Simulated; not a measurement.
TiBr₂:
```
TiBr2
1.0
    3.50818     0.00000     0.00000
   -1.75409     3.03817     0.00000
    0.00000     0.00000     6.66017
Br Ti
2 1
Direct
  0.33333   0.66667   0.24907
  0.66667   0.33333   0.75093
  0.00000   0.00000   0.00000
```

Relaxed with r²SCAN+D4. Special points in fractions of this cell's reciprocal vectors: Γ (0.000, 0.000, 0.000); M (0.500, 0.000, 0.000); K (0.333, 0.333, 0.000); A (0.000, 0.000, 0.500); L (0.500, 0.000, 0.500); H (0.333, 0.333, 0.500).

Question: List the band energies nearest the Fermi level at these points for the unnamed program at the r²SCAN+D4 with spin–orbit coupling level (PAW).

Answer: In eV from the Fermi level; about four levels below and three above (degenerate sets whole), none deeper than 8.9 eV; points with the same levels are listed once.

```json
[
 {"k": "Γ", "below": "-3.05 -3.05 -0.42 -0.42", "above": "0.00 0.00 0.01 0.01"},
 {"k": "M", "below": "-4.41 -4.41 -1.02 -1.02", "above": "1.08 1.08 1.27 1.27"},
 {"k": "K", "below": "-5.45 -5.45 -5.41 -5.41", "above": "0.56 0.56 0.61 0.61"},
 {"k": "A", "below": "-0.09 -0.09 0.00 0.00", "above": "0.01 0.01 1.62 1.62"},
 {"k": "L", "below": "-4.25 -4.25 -1.10 -1.10", "above": "1.08 1.08 1.27 1.27"},
 {"k": "H", "below": "-5.25 -5.25 -5.21 -5.21", "above": "0.37 0.37 0.42 0.42"}
]
```

Space group P-3m1 (CdI2 type). The workflow started from an entry of the Crystallography Open Database (COD). Whether it is the stable phase at ambient conditions was not checked. Symmetry was held in the r²SCAN+D4 relaxation; its stability against distortions is not shown here. No spin polarisation was allowed. Ti²⁺ has two d electrons and can carry a moment, which would change both the cell and the bands near the Fermi level; the metallic bands here are those of the non-magnetic state.

Potentials: the later of the program's two PAW sets.
